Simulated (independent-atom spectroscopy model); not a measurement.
**X-ray reflectivity of ZrN / InP**

Model calculation of the specular X-ray reflectivity by Parratt recursion with Névot-Croce roughness and Henke factors; no beam divergence or background; θ is the grazing angle of incidence, not 2θ. Photon energy 8047.8 eV; layers from the top.

```tsv
layer	density (g/cm³)	thickness (nm)	roughness of its top (nm)
ZrN	6.4	52.9	0.65
InP	4.81	substrate	0.43
```

(θ (°), log₁₀ R): (0.070, -0.01), (0.090, -0.01), (0.110, -0.01), (0.130, -0.02), (0.150, -0.02), (0.170, -0.02), (0.190, -0.03), (0.210, -0.03), (0.230, -0.04), (0.250, -0.05), (0.270, -0.05), (0.290, -0.07), (0.310, -0.09), (0.330, -0.13), (0.350, -0.35), (0.370, -0.61), (0.390, -0.94), (0.410, -1.00), (0.430, -1.35), (0.450, -1.23), (0.470, -1.54), (0.490, -1.66), (0.510, -1.55), (0.530, -1.86), (0.550, -1.99), (0.570, -1.83), (0.590, -2.03), (0.610, -2.33), (0.630, -2.13), (0.650, -2.15), (0.670, -2.51), (0.690, -2.51), (0.710, -2.34), (0.730, -2.51), (0.750, -2.85), (0.770, -2.66), (0.790, -2.57), (0.810, -2.84), (0.830, -3.09), (0.850, -2.83), (0.870, -2.82), (0.890, -3.15), (0.910, -3.28), (0.930, -3.01), (0.950, -3.05), (0.970, -3.42), (0.990, -3.46), (1.010, -3.20), (1.030, -3.27), (1.050, -3.66), (1.070, -3.64), (1.090, -3.38), (1.110, -3.47), (1.130, -3.89), (1.150, -3.83), (1.170, -3.56), (1.190, -3.66), (1.210, -4.10), (1.230, -4.02), (1.250, -3.74)

The reflectivity stays below one half from 0.35° on. Away from its ends the grid shows 12 minima deeper than 0.02 in log₁₀ R, and log₁₀ R is -3.7 at 1.25°.
